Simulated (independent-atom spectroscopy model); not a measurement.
Calculated for a thin film: kinematic factor at the mean atomic weight, Rutherford cross section in the laboratory frame with L'Ecuyer screening, area = atoms × cross section. Energy loss, isotope splitting and nuclear resonances are left out, resolution is ideal, and atoms about as light as the ion give no peak. Conditions: 2 MeV ⁴He ions, scattering angle 160°.

Question: Which composition gives this spectrum?

```
energy (keV)  relative intensity
        1208                 4.0
        1838               100.0
```

In this model the signal per atom, relative to the largest, is 0.0404 for the peak at 1208, 1.00 for the peak at 1838.

A. P₃W
B. PW
C. P₂W
D. PW₃

Answer: B. Assignments: 1208 P, 1838 W. Intensity over signal per atom gives P 4.0/0.0404 ≈ 100, W 100.0/1.00 ≈ 100, in the ratio 1 : 1.
